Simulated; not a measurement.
Fe$_{3}$Si in space group Fm-3m (No. 225; Fe on 8c, Fe on 4b, Si on 4a) at seven volumes, the unnamed program at the PBE level (PAW), scaled uniformly. One row is withheld.

```json
[
 {"V (Å³/atom)": "10.001", "P (GPa)": "23.91"},
 {"V (Å³/atom)": "10.331", "P (GPa)": "14.95"},
 {"V (Å³/atom)": "10.660", "P (GPa)": "6.92"},
 {"V (Å³/atom)": "10.990", "P (GPa)": "-0.03"},
 {"V (Å³/atom)": "11.320", "P (GPa)": "?"},
 {"V (Å³/atom)": "11.649", "P (GPa)": "-11.15"},
 {"V (Å³/atom)": "11.979", "P (GPa)": "-14.72"}
]
```

Problem. Fit the shown pressures and predict the withheld one.

Solution. P = (3/2)B₀(x^(7/2) − x^(5/2))[1 + (3/4)(B′ − 4)(x − 1)] with x = (V₀/V)^(2/3). Least squares on the six rows gives V₀ = 10.991 Å³/atom, B₀ = 209 GPa, B′ = 4.19. At V = 11.320, x = 0.9805 and P = -5.80 GPa. The run itself gave -6.12 GPa.

The workflow started from a Materials Project entry (that database holds measured and hypothetical structures alike); the Crystallography Open Database files this formula in space group No. 225, but the cells were not matched. Its standing as an ambient phase is unchecked. The cell was relaxed with PBE under the symmetry of its start; whether a distortion lowers the energy is not shown. Spin order of the final state: ferromagnetic, chosen from 3 collinear starts compared on coarse meshes (ties went to the first, and starts can fall back to one state), not a proven ground state.

Potentials: the later of the program's two PAW sets.
